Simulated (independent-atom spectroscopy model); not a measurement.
Photoelectron survey of LiNbO₃

Material: LiNbO₃, density 4.65 g/cm³ (nominal value). Simulated without chemical shifts from Dirac-Slater cross sections, dipole angular factors and TPP-2M paths; analyser transmission is flat. The TPP-2M gap parameter is 3.8 eV. Listed are full shells bound by more than 14 eV, with kinetic energy above 150 eV and area above 1 % of the strongest (a doublet is listed only if both partners pass the cuts on binding and kinetic energy, and then whole if its stronger partner passes 1 %); Auger lines and the 2s levels of N, O and F are left out, and shallow levels are bands in real solids.

Conditions: photon energy 1486.7 eV, 54.7° between source and analyser.

```
binding energy (eV)  assignment  relative intensity
               30.8    Nb 4p3/2                12.1
               32.6    Nb 4p1/2                 6.3
               56.4       Nb 4s                 6.3
              202.3    Nb 3d5/2                68.8
              205.0    Nb 3d3/2                47.3
              360.6    Nb 3p3/2                72.3
              376.1    Nb 3p1/2                36.6
              466.6       Nb 3s                27.2
              532.0        O 1s               100.0
```

No peak is listed for Li: its lines are not excited, lie outside the range or fall under the cut.
